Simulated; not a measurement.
Input:

Input:
```yaml
crystal:
  lattice:
    - [0.0, 2.944157954, 2.944157954]
    - [2.944157954, 0.0, 2.944157954]
    - [2.944157954, 2.944157954, 0.0]
  atoms:
    - { symbol: La, position: [0.0, 0.0, 0.0] }
    - { symbol: S, position: [0.5, 0.5, 0.5] }
kpoints:
  mp_grid: { grid: [12, 12, 12] }
  band_path:
    path:
      - [[0.0, 0.0, 0.0], [0.5, 0.0, 0.5], [0.625, 0.25, 0.625]]  # Γ-X-U
      - [[0.375, 0.375, 0.75], [0.0, 0.0, 0.0], [0.5, 0.5, 0.5], [0.5, 0.25, 0.75], [0.5, 0.0, 0.5]]  # K-Γ-L-W-X
    npoints: 18
hamiltonian:
  xc: r2scan
  pseudopotentials: { kind: paw }
scf:
  n_extra_bands: 8
  convergence: { dr2_threshold: 0.0000000001 }
  occupations: { method: gaussian, width: 0.05 }
checkpoint: { write: metal.run }
output:
  forces: true
  stress: true
  eigenvalues: true
  cutoff_correction: 700 eV
  dos:
    e_range: [-15.0, 12.0]
    de: 0.05
    nscf_kmesh: { grid: [18, 18, 18] }
    projected: { site_lists: { cell: [La, S] } }
```

Output (shortened):

```
La: projections on atomic orbitals take those of the free atom [Kr 4d10] 4f0 5s2 5p6 5d1 6s2, of charge +0.00 (hamiltonian.pseudopotentials.projection_atoms) …
Pseudopotential: La, paw, valence charge 11
Pseudopotential: S, paw, valence charge 6
Functional definition: r2SCAN
Crystal: 2 atoms, lattice volume = 51.040 Å³
Basis set: ecut = 500 eV, 1291 PW (Γ), exchange–correlation on 128×128×128 points (64 copies of the dense FFT grid, shifted against one another)
Bands: 17, of which v1, the nominal top of the filled ones, is band 9 counted from 1 (8 counted from 0)
Symmetry: 48 space group operations
Space group: Fm-3m (ITA 225), of the structure as read, at distance tolerance 3.7e-5 Å
k-points: 72 of 1728
SCF iter   1: F=—  HF=-7175.319886 eV  |F-HF|=—  |Δ(HF+E_count)|=         —  Δρ=8.81e-3  dr2=4.91e-2  dr2_τ=9.06e-3  ethr=1.77e-3  ⟨swp⟩=5.6  Hψ=6005  notcnv=0
preconditioner: auto → Kerker (q_TF=auto, 2.272 Å⁻¹)
SCF iter   2: F=—  HF=-7175.370215 eV  |F-HF|=—  |Δ(HF+E_count)|=   5.03e-2  Δρ=4.56e-3  dr2=1.45e-2  dr2_τ=4.62e-4  ethr=2.89e-4  ⟨swp⟩=3.4  Hψ=2923  notcnv=0  defer=137
SCF iter   3: F=—  HF=-7175.366211 eV  |F-HF|=—  |Δ(HF+E_count)|=   4.00e-3  Δρ=9.44e-4  dr2=3.26e-4  dr2_τ=6.28e-5  ethr=8.53e-5  ⟨swp⟩=2.7  Hψ=2212  notcnv=0  defer=137
SCF iter   4: F=—  HF=-7175.366328 eV  |F-HF|=—  |Δ(HF+E_count)|=   1.17e-4  Δρ=3.20e-4  dr2=6.76e-5  dr2_τ=4.93e-6  ethr=1.92e-6  ⟨swp⟩=2.2  Hψ=2173  notcnv=0  defer=137
SCF iter   5: F=—  HF=-7175.366333 eV  |F-HF|=—  |Δ(HF+E_count)|=   4.98e-6  Δρ=7.08e-5  dr2=3.41e-6  dr2_τ=6.22e-8  ethr=3.98e-7  ⟨swp⟩=2.9  Hψ=1706  notcnv=0  defer=137
SCF iter   6: F=—  HF=-7175.366335 eV  |F-HF|=—  |Δ(HF+E_count)|=   1.49e-6  Δρ=8.90e-6  dr2=4.01e-8  dr2_τ=1.82e-9  ethr=2.01e-8  ⟨swp⟩=2.1  Hψ=1435  notcnv=0  defer=137
SCF iter   7: F=—  HF=-7175.366334 eV  |F-HF|=—  |Δ(HF+E_count)|=   8.12e-8  Δρ=1.59e-6  dr2=1.36e-9  dr2_τ=1.37e-10  ethr=2.36e-10  ⟨swp⟩=2.0  Hψ=1828  notcnv=0  defer=137
SCF iter   8: F=-7175.366334 eV  HF=-7175.366334 eV  |F-HF|=1.91e-11  |Δ(HF+E_count)|=  2.40e-10  Δρ=1.31e-7  dr2=6.01e-12  dr2_τ=6.29e-13  ethr=1.00e-12  ⟨swp⟩=9.4  Hψ=5378  notcnv=0
SCF 1 converged in 8 iterations: F = -7175.366334 eV  dr2 = 6.01e-12
NSCF: frozen V_eff on 110 k-points
NSCF: frozen V_eff on 195 k-points
SCF converged after 8 iterations
Free energy (F): -7175.366334 eV
Harris-Foulkes:  -7175.366334 eV  (|F-HF|=1.91e-11)
Internal energy: -7175.365220 eV  (E = F + TS)
E sigma→0 (E₀):  -7175.365777 eV
Entropy (-TS):   -0.001114 eV (-0.557 meV/atom)
Estimated correction to a cutoff of 700 eV: -0.002795 eV
Fermi energy:    11.761088 eV
--- Per-component energies (eV) ---
  E_band       = -33.245689
  E_kinetic    = 300.497747
  E_local      = -395.075469  (includes V_loc(G=0)·N_el)
  E_nonlocal   = 122.756912
  E_hartree    = 125.657001
  E_xc         = -225.342829
  E_vxc        = -256.443943  (∫ρ·V_xc dr)
  E_paw        = -6047.784124  (= ΣΔE_a)
  E_vpaw       = -68.657597  (= ΣTr[D̂ρ^β])
  E_aug_tail   = 0.000001  (compensation charges beyond the density's cutoff)
  E_vtau       = 12.362681  (kinetic-family band-sum trace: ∫τ·v_τ [+ j·A + Jᵃ·Aᵃ] dr)
  E_ewald      = -1056.033206
  E_core_change = -0.041254  (= ΣΔE_core)
  E_smearing   = -0.001114  (= −TS)
  E_closure    = 0.000000  (closes the sum)
  Σ components = -7175.366334   (vs F -7175.366334, Δ=0.00e0)
  [band-id]    e_kinetic+e_local+e_nonlocal+2·e_hartree+e_vxc+e_vpaw+e_augmentation_tail+e_vtau = -33.245665   (vs E_band -33.245689, Δ=2.41e-5)
--- Forces (eV/Å), atoms counted from 1 ---
  atom   1  La     0.00000000     0.00000000     0.00000000
  atom   2  S      0.00000000     0.00000000     0.00000000
  max |Σ_I F_I| component: 0.0 eV/Å
--- Stress (GPa, compression-positive) ---
       -0.000028       0.000000       0.000000
        0.000000      -0.000028       0.000000
        0.000000       0.000000      -0.000028
  P = ⅓ Tr σ =  0.0000 GPa ( 0.000 kbar)
--- Band table (eV; the first three rows and the last of 72) ---
  k-point 0: bands = ["-22.6921", "-5.7838", "-5.7838", "-5.7838", "-3.0011", "8.0646", "8.0646", "8.0646", "11.9318", "11.9318", "11.9318", "12.9334", "12.9334", "13.1777", "13.5587", "13.9050", "13.9050"]
  k-point 1: bands = ["-22.6871", "-5.8979", "-5.7872", "-5.7872", "-2.8694", "7.8361", "7.9229", "7.9229", "11.9007", "12.0350", "12.0350", "13.1055", "13.1055", "13.2949", "13.8250", "13.9060", "13.9246"]
  k-point 2: bands = ["-22.6735", "-6.1697", "-5.7965", "-5.7965", "-2.5482", "7.2936", "7.5859", "7.5859", "11.9002", "12.3195", "12.3195", "13.4193", "13.4193", "13.5134", "13.9090", "13.9886", "13.9886"]
  k-point 71: bands = ["-22.5942", "-6.2707", "-6.2457", "-6.2457", "-2.3447", "6.6268", "7.5672", "7.5672", "12.2371", "12.2371", "13.6266", "13.6266", "13.6754", "13.7956", "13.7992", "14.4234", "14.4234"]
```

Cost: around 40 core-seconds (rough) on shared cores.

The workflow started from a Materials Project entry (that database holds measured and hypothetical structures alike); the Crystallography Open Database files this formula in space group No. 225, but the cells were not matched. Its standing as an ambient phase is unchecked. Symmetry was held in the r²SCAN relaxation; its stability against distortions is not shown here. With an odd number of electrons in the cell and no spin polarisation, the count alone makes it a metal. Scalar-relativistic: spin–orbit coupling is off unless named, which matters more the heavier the elements.

Potentials: the later of the program's two PAW sets.

The program is a plane-wave DFT code.
